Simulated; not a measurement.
# Ba2SnSe4: field gradients at two levels of theory

Cell: a Materials Project structure (computed, not necessarily an observed phase), atoms as given.

```cif
data_Ba2SnSe4
_symmetry_space_group_name_H-M 'P2_1/c'
_symmetry_Int_Tables_number 14
_cell_length_a 8.6473
_cell_length_b 9.4076
_cell_length_c 12.5785
_cell_angle_alpha 90.000
_cell_angle_beta 114.132
_cell_angle_gamma 90.000
loop_
_atom_site_label
_atom_site_type_symbol
_atom_site_symmetry_multiplicity
_atom_site_Wyckoff_symbol
_atom_site_fract_x
_atom_site_fract_y
_atom_site_fract_z
Ba1 Ba 4 e 0.9059 0.8847 0.1565
Ba5 Ba 4 e 0.5344 0.8481 0.3404
Sn Sn 4 e 0.1952 0.8135 0.5065
Se13 Se 4 e 0.2394 0.8819 0.7118
Se17 Se 4 e 0.2370 0.0201 0.3906
Se21 Se 4 e 0.9110 0.6911 0.3940
Se25 Se 4 e 0.4225 0.6302 0.5416
```

One atom of each set is listed.

First run. Method: Kohn–Sham DFT, PBE, plane waves and PAW, scalar-relativistic, 420 eV cutoff, Γ-centred 4×3×3 k-points, Fermi–Dirac smearing 0.02 eV.

```
site  V_zz (10²¹ V/m²)     η
 Ba1              5.56  0.67
 Ba5              7.84  0.69
  Sn             -3.35  0.41
Se13              28.8  0.34
Se17              31.4  0.20
Se21              29.7  0.11
Se25              30.7  0.07
```

Second run. The same atoms and settings, except that the functional is r2SCAN and the cutoff is 500 eV.

Q: Given the first result, estimate the second.

A: 

```
site   V_zz     η  change of V_zz
 Ba1   5.81  0.69           +0.25
 Ba5   8.04  0.69           +0.20
  Sn  -3.50  0.41           -0.15
Se13   29.3  0.34           +0.57
Se17   32.3  0.20           +0.89
Se21   30.6  0.10           +0.88
Se25   31.2  0.10           +0.55
```

The largest change of V_zz is on Se17, from 31.4 to 32.3. In per cent, |V_zz| changes by +3 to +4 on Ba, +4 on Sn, +2 to +3 on Se (all sites that start above 0.5). Isomer shifts (Sn against SnO₂, from the density at the nucleus and a line fitted to measured compounds for each functional; the lines scatter by about 0.1 mm/s, so smaller changes between functionals mean little): Sn 1.52 → 1.52 mm/s.

Without spin–orbit coupling (the program notes it for Ba and Sn) the gradients can shift by some per cent, and by up to a factor of two, as the program warns.
For the first run: The largest force is 0.3 eV/Å, so the atoms aren't at the calculated equilibrium and relaxing them would move these values.
For the second run: With these PAW files V_zz is typically within 2 to 3 % of all-electron values, but misses above 10 % occur on Sn.

Of two timed runs behind this (inputs of 28 atoms), the shorter took 5 min of wall time and the longer 12 min, on 2 threads of Intel Xeon at 2.5 GHz (Skylake/Cascade Lake). Launch command: `dft run input.yaml --threads 2 --pin off --max-ram 5120MiB --backend cpu --events-out ev --progress --plain --runs-dir out`. The hosts were shared with other jobs. The program was a development build.
